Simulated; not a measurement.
**Stress against strain in Li**

```
CELL_PARAMETERS angstrom
1.55050 0.89518 7.58830
-1.55050 0.89518 7.58830
0.00000 -1.79036 7.58830
ATOMIC_POSITIONS crystal
Li 0.00000 0.00000 0.00000
Li 0.22200 0.22200 0.22200
Li 0.77800 0.77800 0.77800
```

Atom numbers follow the list: Li1, Li2, Li3.

Structure: COD 9017802, as refined from experiment and not relaxed.

Computed with an electronic-structure code, DFT, PBEsol, all-electron LAPW, scalar-relativistic.

Sampling and basis: a Γ-centred 12×12×12 k mesh, Fermi–Dirac smearing of 0.05 eV, basis error target 1 meV/atom, no spin polarisation.

The strain is applied along the Cartesian axes of the cell as listed (the other components stay zero). Fractional coordinates are held (clamped ions).

σ is the change of stress from the unstrained cell, whose pressure is -0.53 GPa (positive in compression); in σ tension is positive, so slopes are stress–strain coefficients at that pressure. In a metal the k mesh adds noise.

Only quantities that a quadratic follows smoothly over the whole series are listed; rougher ones are left out.

```csv
εzz,σzz (GPa),σxx (GPa)
-0.0300,-0.90,-0.12
-0.0100,-0.28,-0.04
0.0000,0.00,0.00
0.0100,0.25,0.04
0.0200,0.49,0.09
0.0300,0.71,0.13
```

Fit the series and read off the stiffness at zero strain.

Least-squares fits y = p0 + p1 x + p2 x² to the rows give σzz (GPa): p1 = 26.8, p2 = -100; σxx (GPa): p1 = 4.19, p2 = 6. So C33 = 27 GPa and C13 = 4 GPa, for these axes.

One run, at εzz = -0.0200, is withheld. Predict its row.

The fits give -0.58, -0.08; the run gave -0.58, -0.08.

Run times: 7 timed runs behind this (inputs of 3 atoms) took 7.6 to 11 s of wall time each (median 10 s), on one thread of Arm Neoverse N1 or Intel Xeon Platinum 8375C (Ice Lake). Launch command: `dft run input.yaml --threads 1 --pin off --max-ram 6144MiB --backend cpu --events-out ev --progress --plain --runs-dir out`. The hosts were shared, so the times are rough. The program was a development build.
